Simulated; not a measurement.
According to PBE in a plane-wave PAW code, Ge in the hexagonal phase (P6_3/mmc; Ge on 4e, Ge on 4f) relaxes to a = 4.065 Å, c = 13.341 Å. Ge on 4e has 4 nearest neighbours from 2.49 Å (tetrahedral); Ge on 4f has 4 nearest neighbours from 2.49 Å (tetrahedral).

Electronic character: no gap, with almost no states at the Fermi level (zero-gap or semimetallic).

The first step of the workflow began from a Materials Project structure, measured or hypothetical; the Crystallography Open Database copy checked does not list it. It is not the phase usual at ambient conditions (space group No. 227). The cell was relaxed with PBE under the symmetry of its start; its stability against distortions is not shown here. Spin–orbit coupling is left out wherever it is not named.

Potentials: the later of the program's two PAW sets.
